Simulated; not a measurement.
In3Ru:
```
CELL_PARAMETERS angstrom
      7.02373     0.00000     0.00000
      0.00000     7.02373     0.00000
      0.00000     0.00000     7.29998
ATOMIC_POSITIONS crystal
  In 0.15520 0.15520 0.26360
  In 0.84480 0.84480 0.73640
  In 0.34480 0.65520 0.76360
  In 0.65520 0.34480 0.23640
  In 0.84480 0.84480 0.26360
  In 0.15520 0.15520 0.73640
  In 0.65520 0.34480 0.76360
  In 0.34480 0.65520 0.23640
  In 0.50000 0.00000 0.00000
  In 0.50000 0.00000 0.50000
  In 0.00000 0.50000 0.50000
  In 0.00000 0.50000 0.00000
  Ru 0.65598 0.65598 0.00000
  Ru 0.34402 0.34402 0.00000
  Ru 0.84402 0.15598 0.50000
  Ru 0.15598 0.84402 0.50000
```

Relaxed with r²SCAN. Special points in fractions of this cell's reciprocal vectors: Γ (0.000, 0.000, 0.000); X (0.000, 0.500, 0.000); M (0.500, 0.500, 0.000); Z (0.000, 0.000, 0.500); R (0.000, 0.500, 0.500); A (0.500, 0.500, 0.500).

**Question.** List the band energies nearest the valence-band maximum at these points for the unnamed program at the r²SCAN level (PAW).

**Answer.** In eV from the valence-band maximum; about four levels below and three above (degenerate sets whole), none deeper than 8.9 eV; points with the same levels are listed once.

```csv
k,below,above
Γ,-0.61 -0.55 -0.53 -0.53,0.69 0.69 0.69
X,-0.67 -0.67 -0.54 -0.54,0.65 0.65 1.35 1.35
M,-0.78 -0.78 -0.28 -0.28,0.51 0.51 1.90 1.90
Z,-0.75 -0.75 -0.72 -0.72,0.46 0.46 1.48 1.48
R,-0.88 -0.88 -0.27 -0.27,0.72 0.72 1.21 1.21
A,-0.14 -0.14 -0.08 -0.08,0.86 0.86 1.72 1.72
```

Space group P4_2/mnm. The first step of the workflow began from a Materials Project structure, measured or hypothetical; the Crystallography Open Database copy checked does not list it. Its standing as an ambient phase is unchecked. The r²SCAN relaxation kept the symmetry of its start; whether a distortion lowers the energy is not shown. No spin polarisation was allowed. Spin–orbit coupling is left out wherever it is not named.

Potentials: the earlier of the program's two PAW sets.
